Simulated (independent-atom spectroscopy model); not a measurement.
**Angle-resolved photoemission from 15 nm V on SiO₂**

Simulated: angle-resolved photoelectron peak ratio of a uniform film on a substrate, with effective attenuation lengths from TPP-2M inelastic mean free paths (nominal band gaps) corrected for elastic scattering by the single-scattering albedo, Dirac-Hartree-Slater cross sections, magic-angle geometry in the dipole approximation. Angles are from the surface normal. Film V (5.79 g/cm³) on SiO₂ (2.2 g/cm³), photon energy 5414.7 eV, peaks V 2s (film) and Si 1s (substrate).

Attenuation lengths: 6.16 nm for the film peak in the film, 4.76 nm for the substrate peak in the film and 8.08 nm in the substrate.

The ratio is R = R∞·[1 − exp(−d/(L_f cos θ))]/exp(−d/(L_s cos θ)), with L_f and L_s the first two lengths and R∞ = 0.8593 the ratio of the bulk signals, which holds the third.

```
emission angle (°)  film/substrate ratio
                 0                  18.3
                10                  19.3
                20                  22.7
                30                  30.7
                40                  50.4
                45                  71.7
                50                   113
                55                   206
```
